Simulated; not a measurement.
Ba2ZnN2 (space group I4/mmm)

```
CELL_PARAMETERS angstrom
     -2.08711     2.08711     6.45391
      2.08711    -2.08711     6.45391
      2.08711     2.08711    -6.45391
ATOMIC_POSITIONS crystal
  Ba 0.65560 0.65560 0.00000
  Ba 0.34440 0.34440 0.00000
  Zn 0.00000 0.00000 0.00000
  N  0.85913 0.85913 0.00000
  N  0.14087 0.14087 0.00000
```

The slice is a (001) plane (indices of the conventional cell) through the point (0.141, 0.141, 0.000) (fractional), spanned by u = [101] and v = [011] in vectors of this cell: u (4.17 Å) and v (4.17 Å, at 90° to u). It covers one period; positions are fractions (u, v).

These are r2SCAN (plane waves to 500 eV, PAW, scalar-relativistic) values and carry that method's errors. k mesh 11×11×11. Near the nuclei the fields are pseudised (PAW); where an atom keeps semicore shells as valence, they peak there. Ba2ZnN2 was relaxed with its symmetry unable to fall.

**Question.** Predict the map of the electrostatic potential energy of an electron, from the cell's mean on the slice.

**Answer.** 
```
|xxxxxx89998877777889998xxxxx|
|xxxxx4899987766677899984xxxx|
|xxxxx7899876555556789987xxxx|
|xxxx688887544333445788886xxx|
|xx4788876532100012356788874x|
|8888887643000000000346788888|
|9999876420000000000024678999|
|9999864200000000000002468999|
|9998753000000xxx000000357899|
|98875300000xxxxxxx0000035788|
|8876420000xxxxxxxxx000024678|
|7775410000xxxxxxxxx000014577|
|776530000xxxxxxxxxxx00003567|
|776530000xxxxxxxxxxx00003567|
|776530000xxxxxxxxxxx00003567|
|7775410000xxxxxxxxx000014577|
|8876420000xxxxxxxxx000024678|
|98875300000xxxxxxx0000035788|
|9998753000000xxx000000357899|
|9999864200000000000002468999|
|9999876420000000000024678999|
|8888887643000000000346788888|
|xx4788876532100012356788874x|
|xxxx688887544333445788886xxx|
|xxxxx7899876555556789987xxxx|
|xxxxx4899987766677899984xxxx|
|xxxxxx89998877777889998xxxxx|
|xxxxxx89999877777899998xxxxx|
```
Scale: ten equal steps from 0.00 (start of '0') to 8.69 (end of '9'), in the order '0123456789'. Values: electrostatic potential energy of an electron, from the cell's mean, in eV. The map has 28 points along u (one character each, u = 0 at the left) and 28 along v (v = 0 in the bottom row). Points within 0.8 Å of a nucleus are blanked (x), as the pseudised field means little there. Values under 0 eV are set to 0. The zero, the cell's mean, hangs on the PAW cores.
